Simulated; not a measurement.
**A decomposition energy, worked out: TiAl6**

These are results of an electronic-structure code, DFT PBE, scalar-relativistic, plane waves, PAW, not measurements. All cells share a 420 eV cutoff and Γ-centred k meshes spaced at most about 0.3 Å⁻¹ (about 0.25 or finer for metals, 2π included). No spin polarisation.

Energies over the elements count from the elements' standard structures at the same level, with no fitted energy shifts.

Temperature and zero-point effects are left out.

A trial structure of TiAl6 (reached from: SmC6 type (P6/mmm); relaxed: space group P6/mmm (No. 191), a = 7.677 Å, c = 2.860 Å) has a formation energy of 0.153 eV/atom. At its composition the lowest mixture among the elements and 7 reference phases computed alike (others may be missing) consists of these:

| phase | source | ΔE_f (eV/atom) |
| --- | --- | --- |
| Al (solid) | element | 0.000 |
| TiAl3 (I4/mmm) | Materials Project | -0.396 |

Question: Write the balanced decomposition and find its energy per atom, per formula unit and per mole of formula units.

Answer: Balancing Ti and Al gives TiAl6 → 3 Al + TiAl3. The left side holds 7 atoms, and the products take 3/7 (Al) and 4/7 (TiAl3) of them. The mixture therefore lies at 3/7 × (0.000) + 4/7 × (-0.396) = -0.226 eV/atom. The reaction energy is -0.226 − (0.153) = -0.379 eV/atom. Times 7 atoms that is -2.653 eV per TiAl6, and times 96.485 it is -256 kJ per mole of TiAl6. Decomposition is downhill, so the trial structure is unstable against this mixture.
